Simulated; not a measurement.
Data:

Al4C3:
```yaml
crystal:
  lattice:
    - [1.66905, 0.96363, 8.32645]
    - [-1.66905, 0.96363, 8.32645]
    - [0.00000, -1.92726, 8.32645]
  atoms:
    - { symbol: Al, position: [0.87007, 0.87007, 0.87007] }
    - { symbol: Al, position: [0.12993, 0.12993, 0.12993] }
    - { symbol: Al, position: [0.70652, 0.70652, 0.70652] }
    - { symbol: Al, position: [0.29348, 0.29348, 0.29348] }
    - { symbol: C, position: [0.78334, 0.78334, 0.78334] }
    - { symbol: C, position: [0.21666, 0.21666, 0.21666] }
    - { symbol: C, position: [0.00000, 0.00000, 0.00000] }
```

This is the PBEsol-relaxed structure. x, y and z are the axes in which the lattice vectors are written.

All from the unnamed program at the PBEsol level (PAW), unless another level is named. Estimate the hole effective mass, band 2 of 2 at the edge.

0.27 along x, 4.0 along z (mₑ).

Next, the electron effective mass?

0.19, 0.42, 0.78 mₑ (principal values).

What about the conduction-band minimum?

at L (3 equivalent valleys).

Give the valence-band maximum.

at Γ.

Space group R-3m. The first step of the workflow began from a Materials Project structure, measured or hypothetical; the Crystallography Open Database files this formula in space group No. 166, but the cells were not matched. Its standing as an ambient phase is unchecked. The PBEsol relaxation kept the symmetry of its start; its stability against distortions is not shown here.

Potentials: the later of the program's two PAW sets.

Edges and masses are those of Kohn–Sham bands, whose gap is no quasiparticle gap.
